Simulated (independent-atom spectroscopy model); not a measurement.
# Simulated characterisation of KSrPrWO₆

Density 5.722 g/cm³ (from a DFT-relaxed cell); formula mass 548 g/mol; mass fractions K 7.1 %, Sr 16.0 %, Pr 25.7 %, W 33.6 %, O 17.5 %.

**Photoelectron survey.** Simulated survey. Each area is atoms × Dirac-Hartree-Slater cross section × dipole angular factor (unpolarised light) × TPP-2M mean free path, with flat transmission and tabulated elemental binding energies, so there are no chemical shifts. The TPP-2M gap parameter is set to 0, which shortens the paths if the solid is an insulator. Listed are full shells bound by more than 14 eV, with kinetic energy above 150 eV and area above 1 % of the strongest (a doublet is listed only if both partners pass the cuts on binding and kinetic energy, and then whole if its stronger partner passes 1 %); Auger lines and the 2s levels of N, O and F are left out, and shallow levels are bands in real solids.

Conditions: photon energy 1486.7 eV, 45° between source and analyser.

| binding energy (eV) | assignment | relative intensity |
| --- | --- | --- |
| 18.3 | K 3p | 2.2 |
| 20.1 | Sr 4p3/2 | 2.9 |
| 21.6 | Sr 4p1/2 | 1.5 |
| 22.3 | Pr 5p | 3.9 |
| 31.4 | W 4f7/2 | 33.8 |
| 33.6 | W 4f5/2 | 26.6 |
| 34.8 | K 3s | 1.5 |
| 36.8 | W 5p3/2 | 4.6 |
| 37.4 | Pr 5s | 1.3 |
| 38.9 | Sr 4s | 1.6 |
| 45.3 | W 5p1/2 | 2.1 |
| 75.6 | W 5s | 2.0 |
| 115.1 | Pr 4d | 42.7 |
| 134.2 | Sr 3d5/2 | 17.2 |
| 136.0 | Sr 3d3/2 | 11.8 |
| 217.6 | Pr 4p3/2 | 16.2 |
| 236.3 | Pr 4p1/2 | 7.7 |
| 243.5 | W 4d5/2 | 51.6 |
| 255.9 | W 4d3/2 | 35.7 |
| 270.0 | Sr 3p3/2 | 21.9 |
| 280.3 | Sr 3p1/2 | 11.3 |
| 294.6 | K 2p3/2 | 13.5 |
| 297.3 | K 2p1/2 | 6.9 |
| 304.5 | Pr 4s | 6.0 |
| 358.7 | Sr 3s | 8.4 |
| 378.6 | K 2s | 10.2 |
| 423.6 | W 4p3/2 | 23.9 |
| 490.4 | W 4p1/2 | 9.2 |
| 532.0 | O 1s | 68.3 |
| 594.1 | W 4s | 7.0 |
| 928.8 | Pr 3d5/2 | 100.0 |
| 948.3 | Pr 3d3/2 | 67.7 |

**X-ray optical constants.** Calculated from Henke scattering factors for independent atoms, n = 1 − δ + iβ; rough below about 100 eV and near edges. The attenuation length counts photoabsorption alone, and no critical angle is given where β exceeds 0.3 δ.

```
hν (eV)          δ          β  attenuation length (μm)  critical angle (°)
   61.2  9.041e-02  4.882e-02                   0.0330                   –
   70.7  6.798e-02  3.105e-02                   0.0449                   –
  91.84  3.702e-02  1.496e-02                   0.0718                   –
   1740  2.566e-04  5.906e-05                    0.960                1.30
 5414.7  3.362e-05  3.155e-06                     5.77               0.470
   5790  2.903e-05  2.481e-06                     6.87               0.437
12398.4  6.549e-06  5.181e-07                     15.4               0.207
  25200  1.621e-06  4.872e-08                     80.4               0.103
```

The total electron density is 1.50 per Å³.
